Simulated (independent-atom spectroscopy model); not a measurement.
## LiTiAlO₄: ion backscattering

Material: LiTiAlO₄, density 3.421 g/cm³ (from a DFT-relaxed cell). Calculated for a thin film: kinematic factor at the mean atomic weight, Rutherford cross section in the laboratory frame with L'Ecuyer screening, area = atoms × cross section. Energy loss, isotope splitting and nuclear resonances are left out, resolution is ideal, and atoms about as light as the ion give no peak.

Input settings:

```yaml
task: "rbs"
elements: ["Li", "Ti", "Al", "O"]
counts: [1, 1, 1, 4]
density: 3.421   # g/cm^3
ion: "H"
ion_energy: 0.2   # MeV
scattering_angle: 170   # deg
```

Conditions: 0.2 MeV ¹H ions, scattering angle 170°.

```tsv
energy (keV)	assignment	relative intensity	kinematic factor	cross section (b/sr)
111.9	Li	1.8	0.5597	0.284
155.7	O	53.1	0.7786	2.08
172.4	Al	35.1	0.8622	5.50
184.0	Ti	100.0	0.9198	15.7
```
